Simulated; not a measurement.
MoPO$_{5}$:
```
MoPO5
1.0
    6.20009     0.00000     0.00000
    0.00000     6.20009     0.00000
    0.00000     0.00000     4.28148
Mo P O
2 2 10
Cartesian
  0.00000   3.10004   3.44400
  3.10004   0.00000   0.83748
  3.10004   3.10004   2.14074
  0.00000   0.00000   2.14074
  4.29781   3.45406   3.02702
  5.84607   1.19777   3.02702
  1.90227   2.74603   3.02702
  0.35402   5.00232   3.02702
  5.00232   5.84607   1.25446
  3.45406   1.90227   1.25446
  1.19777   0.35402   1.25446
  2.74603   4.29781   1.25446
  3.10004   0.00000   3.44234
  0.00000   3.10004   0.83914
```
The run is spin-polarised; directions of the spins, atom by atom: ↑ ↑ 0 0 0 0 0 0 0 0 0 0 0 0.

Relaxed with r²SCAN. Special points in fractions of this cell's reciprocal vectors: Γ (0.000, 0.000, 0.000); X (0.000, 0.500, 0.000); M (0.500, 0.500, 0.000); Z (0.000, 0.000, 0.500); R (0.000, 0.500, 0.500); A (0.500, 0.500, 0.500).

List the band energies nearest the valence-band maximum at these points for r²SCAN in a plane-wave PAW code.

In eV from the valence-band maximum; about four levels below and three above (degenerate sets whole), none deeper than 8.9 eV; points with the same levels are listed once.

```
k                            below                above
---  -----------------------------  -------------------
Γ ↑  -3.10 -3.10 -2.67 -0.45 -0.15  1.70 1.70 1.73 1.73
X ↑        -2.87 -2.87 -0.20 -0.20  1.30 1.30 1.71 1.71
M ↑        -2.82 -2.82 -0.31 -0.31  1.29 1.29 1.35 1.35
Z ↑         -2.70 -2.70 -0.61 0.00  2.07 2.07 2.16 2.16
R ↑        -2.62 -2.62 -0.23 -0.23  1.82 1.82 2.11 2.11
A ↑        -2.62 -2.62 -0.22 -0.22  1.69 1.69 1.99 1.99
Γ ↓  -3.20 -3.20 -3.08 -3.08 -2.50  1.67 1.71 2.12 2.12
X ↓        -3.17 -3.17 -2.73 -2.73  1.70 1.70 1.80 1.80
M ↓        -2.95 -2.95 -2.69 -2.69  1.65 1.65 1.73 1.73
Z ↓  -2.71 -2.71 -2.67 -2.66 -2.66  1.55 1.84 2.51 2.51
R ↓        -2.68 -2.68 -2.56 -2.56  1.72 1.72 2.26 2.26
A ↓        -3.02 -3.02 -2.52 -2.52  1.69 1.69 2.13 2.13
```

Space group P4/n. The first step of the workflow began from a Materials Project structure, measured or hypothetical; the Crystallography Open Database copy checked does not list it. Its standing as an ambient phase is unchecked. The cell was relaxed with r²SCAN under the symmetry of its start; whether a distortion lowers the energy is not shown. Spin order of the final state: ferromagnetic, one of 2 collinear orders compared on coarse meshes. The antiferromagnetic order came out slightly lower in energy, nearly a tie, so the levels shown are not those of the lowest state found. Other orbital occupations within this spin state were not tried. No Hubbard U is applied. Scalar-relativistic: spin–orbit coupling is off unless named, which matters more the heavier the elements.

Potentials: the later of the program's two PAW sets.
